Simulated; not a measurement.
Input:

CrN:
```cif
data_Cr2N2
_chemical_formula_sum 'Cr2 N2'
_space_group_name_H-M_alt 'P 1'
_space_group_IT_number 1
_cell_length_a 4.93779
_cell_length_b 4.93779
_cell_length_c 4.93779
_cell_angle_alpha 35.189
_cell_angle_beta 35.189
_cell_angle_gamma 35.189
loop_
_space_group_symop_operation_xyz
  'x, y, z'
loop_
_atom_site_label
_atom_site_type_symbol
_atom_site_fract_x
_atom_site_fract_y
_atom_site_fract_z
_atom_site_occupancy
Cr1 Cr 0.00000 0.00000 0.00000 1
N1 N 0.75000 0.75000 0.75000 1
Cr2 Cr 0.50000 0.50000 0.50000 1
N2 N 0.25000 0.25000 0.25000 1
```
The run is spin-polarised.

This is the r²SCAN-relaxed structure.

**Question.** All from r²SCAN (plane waves, PAW), unless another level is named. Estimate the Bader charges.

**Answer.** Cr +1.61, N -1.61 e.

Space group R-3m. The cell is rock salt (space group No. 225, under which the Crystallography Open Database files the formula), distorted rhombohedrally, with close-packed Cr planes alternating in spin along the threefold axis. This spin order is a model: the observed low-temperature antiferromagnet is orthorhombic. Whether it is the stable phase at ambient conditions was not checked. The cell was relaxed with r²SCAN under the symmetry of its start, as lowered by the spin order; whether a distortion lowers the energy is not shown. The final state is antiferromagnetic, chosen from 3 collinear starts compared on coarse meshes (ties went to the first, and starts can fall back to one state), not a proven ground state. Other orbital occupations within this spin state were not tried. No Hubbard U is applied.

Potentials: the earlier of the program's two PAW sets. The files were generated under PBE; for other functionals the program regenerates the frozen cores, and for LDA and PBEsol the local potential too.
